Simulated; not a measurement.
Al₂HgSe₄:
```xyz
7
Lattice="-2.9047 2.9047 5.4113 2.9047 -2.9047 5.4113 2.9047 2.9047 -5.4113" Properties=species:S:1:pos:R:3 pbc="T T T"
Al     2.9047     0.0000     2.7056
Al     0.0000     0.0000     5.4113
Hg     0.0000     0.0000     0.0000
Se     4.2282     1.5642    -1.4901
Se     1.5642     1.5812     1.4901
Se    -1.3235     1.3405     3.9212
Se     1.3405     1.3235     6.9013
```

This is the r²SCAN-relaxed structure. Tensor components refer to the Cartesian frame of this cell.

**Question.** All from r²SCAN (plane waves, PAW), unless another level is named. Predict the hole effective mass, band 1 of 2 at the edge.

**Answer.** 1.2 along x, 0.80 along z (mₑ).

**Question.** Predict the gap with spin–orbit coupling.

**Answer.** 1.82 eV.

**Question.** Give the HSE06 gap on the r²SCAN cell.

**Answer.** 2.41 eV.

Space group I-4. The first step of the workflow began from a Materials Project structure, measured or hypothetical; the Crystallography Open Database files this formula in space group No. 82, but the cells were not matched. Whether it is the stable phase at ambient conditions was not checked. The r²SCAN relaxation kept the symmetry of its start; whether a distortion lowers the energy is not shown. Spin–orbit coupling is left out wherever it is not named.

Potentials: the later of the program's two PAW sets.
